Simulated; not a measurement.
For a tunnel junction or a leaky gate film, the slowest evanescent state at the electrodes' Fermi level sets the resistance.

The yardstick is sapphire. The Fermi level is put at mid-gap. Of the planes computed for each crystal, the one with the slowest decay is listed. Wanted: the thickness for 4 decades of attenuation, and how many decades a 1.0 nm film gains over the reference.

Computed with a plane-wave PAW program, with an older set of its potentials. plane, in the cell as filed, gap, decay constant k, slowest state: r²SCAN, complex band structure, on cells taken as filed or relaxed beforehand.

Not checked to be the ambient phase: WCl6 (R-3, hR7); Rb2NaYF6 (Fm-3m, cF40); Ca2MgP2H4O10 (P-1, aP19). Cells under pressure at the level used (negative: too large): sapphire −7 GPa, Rb2NaYF6 (Fm-3m, cF40) −3 GPa, Ca2MgP2H4O10 (P-1, aP19) −5 GPa. Spin–orbit coupling is left out unless named; no shift is given for WCl6 (R-3, hR7), Rb2NaYF6 (Fm-3m, cF40).

| crystal | plane, in the cell as filed | gap on the mesh (eV) | k at mid-gap (1/Å) | planes computed | slowest state |
|---|---|---|---|---|---|
| sapphire (α-Al2O3), reference | (100) | 6.76 | 0.394 | 1 | at Γ |
| WCl6 (R-3, hR7) | (001) | 1.87 | 0.242 | 2 | at Γ |
| Rb2NaYF6 (Fm-3m, cF40) | (110) | 7.27 | 0.537 | 3 | at Γ |
| Ca2MgP2H4O10 (P-1, aP19) | (010) | 6.06 | 0.454 | 3 | at Γ |

Definitions used: decades per nm = 2k × 10 Å/ln 10 = 8.686 k; thickness = 4/(decades per nm); extra decades of a 1.0 nm film = 1.0 × (row − reference).

**Question.** Work out decades per nm, thickness and decades beyond the reference for Ca2MgP2H4O10 (P-1, aP19).

**Answer.** 
- decades per nm: 8.686 × 0.454 = 3.943
- thickness: 4/3.943 = 1.01 nm
- decades beyond the reference: 1.0 × (3.943 − 3.422) = 0.5

**Question.** Which order results for decades per nm (highest first)?

**Answer.** The same steps for every row:

```
crystal                        decades per nm  thickness (nm)  decades beyond the reference
-----------------------------  --------------  --------------  ----------------------------
sapphire (α-Al2O3), reference           3.422            1.17                           0.0
WCl6 (R-3, hR7)                         2.102            1.90                          −1.3
Rb2NaYF6 (Fm-3m, cF40)                  4.664            0.86                           1.2
Ca2MgP2H4O10 (P-1, aP19)                3.943            1.01                           0.5
```

In order of decades per nm, highest first: Rb2NaYF6 (Fm-3m, cF40) (4.664 ± 0.28), Ca2MgP2H4O10 (P-1, aP19) (3.943 ± 0.24), sapphire (3.422 ± 0.21), WCl6 (R-3, hR7) (2.102 ± 0.13). The ± follows from allowances picked for this note (decay constant k 6 %), carried to first order and added in quadrature; ≈ joins neighbours closer than their two ± added in quadrature. 2 of the 3 others clearly beat the reference on this figure.

The gaps are the functional's own, as a rule smaller than measured ones, and k shrinks with them; planes not computed could decay more slowly; interface matching and symmetry filtering by the electrodes are not included. Where several phases of a formula are at hand, those over 0.1 eV/atom above the lowest were not drawn (by r²SCAN where it compared them, else by the largest value; a layered or molecular lowest phase counts only with a dispersion term); other phases could lie lower still. Crystals of Pb, Bi, Tl or Hg, those whose gap spin–orbit coupling moves by over 0.3 eV, and those of Te, I or Sb with no such test at hand were not drawn. The rows are a sample and no shortlist: familiar crystals first, some related and some not, whatever their agreement with measurement; tables with many equal figures were not kept. Limits of the draw: gap over 1 eV, no layered crystals, primitive or conventional cells alone; no unfamiliar magnets, and cubic perovskites only if shown or known to be stable. As a rule kept out of such tables: 4f compounds, open-shell compounds run without a Hubbard term, cells found unstable in the tests at hand, cells close to a higher symmetry, and runs set to a pressure or over 12 % in volume from the crystal's fullest run.
